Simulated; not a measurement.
**Stress against strain in TiC**

```
CELL_PARAMETERS angstrom
0.00000 2.16400 2.16400
2.16400 0.00000 2.16400
2.16400 2.16400 0.00000
ATOMIC_POSITIONS crystal
Ti 0.00000 0.00000 0.00000
C 0.50000 0.50000 0.50000
```

Atom numbers follow the list: Ti1, C2.

The cell comes from COD entry 9012564, which wasn't checked; take it as a given geometry.

All numbers below come from an electronic-structure code, DFT, PBEsol, all-electron LAPW, scalar-relativistic.

The runs use a Γ-centred 16×16×16 k mesh, Fermi–Dirac smearing of 0.03 eV, basis error target 1 meV/atom, no spin polarisation.

The strain is applied along the Cartesian axes of the cell as listed (the other components stay zero). Fractional coordinates are held (clamped ions).

σ is the change of stress from the unstrained cell, whose pressure is -6.20 GPa (positive in compression); in σ tension is positive, so slopes are stress–strain coefficients at that pressure. In a metal the k mesh adds noise.

Only quantities that a quadratic follows smoothly over the whole series are listed; rougher ones are left out.

```
εxx = εyy  σzz (GPa)  σxx (GPa)
  -0.0300      -7.45     -22.13
  -0.0200      -4.97     -13.79
  -0.0100      -2.48      -6.45
   0.0000       0.00       0.00
   0.0200       4.46      10.78
   0.0300       6.40      15.26
```

(1) Fit the series and read off the stiffness at zero strain.

(2) One run, at εxx = εyy = 0.0100, is withheld. Predict its row.

Results:

(1) Least-squares fits y = p0 + p1 x + p2 x² to the rows give σzz (GPa): p1 = 233, p2 = -530; σxx (GPa): p1 = 620, p2 = -3900. So 2 C12 = 233 GPa and C11 + C12 = 620 GPa.

(2) The fits give 2.23, 5.87; the run gave 2.33, 5.71.

Run times: 7 timed runs behind this (inputs of 2 atoms) needed 12 to 26 s of wall time each (median 14 s), on one thread of AMD EPYC 9R45 (Zen 5) or Arm Neoverse V1. Launch command: `dft run input.yaml --threads 1 --pin off --max-ram 3072MiB --backend cpu --events-out ev --progress --plain --runs-dir out`. The hosts were shared with other jobs. The program was a development build.
